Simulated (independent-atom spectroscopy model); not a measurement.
**X-ray reflectivity of Ta / MoSe₂ / CeO₂ / LiNbO₃ / SiO₂**

Calculated: specular X-ray reflectivity by Parratt recursion with Névot-Croce roughness and Henke factors; no beam divergence or background; θ is the grazing angle of incidence, not 2θ. Photon energy 8047.8 eV; layers from the top.

| layer | density (g/cm³) | thickness (nm) | roughness of its top (nm) |
| --- | --- | --- | --- |
| Ta | 14.16 | 5.67 | 0.33 |
| MoSe₂ | 6.7 | 6.12 | 0.89 |
| CeO₂ | 6.92 | 29 | 0.22 |
| LiNbO₃ | 4.18 | 43.7 | 0.97 |
| SiO₂ | 2.2 | substrate | 0.67 |

| θ (°) | log₁₀ R |
| --- | --- |
| 0.06 | -0.01 |
| 0.07 | -0.01 |
| 0.08 | -0.01 |
| 0.09 | -0.01 |
| 0.1 | -0.02 |
| 0.11 | -0.02 |
| 0.12 | -0.02 |
| 0.13 | -0.02 |
| 0.14 | -0.02 |
| 0.15 | -0.02 |
| 0.16 | -0.03 |
| 0.17 | -0.03 |
| 0.18 | -0.03 |
| 0.19 | -0.03 |
| 0.2 | -0.03 |
| 0.21 | -0.04 |
| 0.22 | -0.04 |
| 0.23 | -0.04 |
| 0.24 | -0.04 |
| 0.25 | -0.05 |
| 0.26 | -0.05 |
| 0.27 | -0.05 |
| 0.28 | -0.06 |
| 0.29 | -0.06 |
| 0.3 | -0.07 |
| 0.31 | -0.07 |
| 0.32 | -0.08 |
| 0.33 | -0.09 |
| 0.34 | -0.10 |
| 0.35 | -0.12 |
| 0.36 | -0.15 |
| 0.37 | -0.18 |
| 0.38 | -0.21 |
| 0.39 | -0.24 |
| 0.4 | -0.28 |
| 0.41 | -0.33 |
| 0.42 | -0.36 |
| 0.43 | -0.38 |
| 0.44 | -0.40 |
| 0.45 | -0.44 |
| 0.46 | -0.47 |
| 0.47 | -0.50 |
| 0.48 | -0.56 |
| 0.49 | -0.60 |
| 0.5 | -0.61 |
| 0.51 | -0.61 |
| 0.52 | -0.65 |
| 0.53 | -0.69 |
| 0.54 | -0.72 |
| 0.55 | -0.76 |
| 0.56 | -0.82 |
| 0.57 | -0.89 |
| 0.58 | -0.91 |
| 0.59 | -0.91 |
| 0.6 | -0.94 |
| 0.61 | -0.99 |
| 0.62 | -1.05 |
| 0.63 | -1.08 |
| 0.64 | -1.14 |
| 0.65 | -1.22 |

The reflectivity stays below one half from 0.41° on. Away from its ends the grid shows no minima deeper than 0.02 in log₁₀ R, and log₁₀ R is -1.2 at 0.65°.
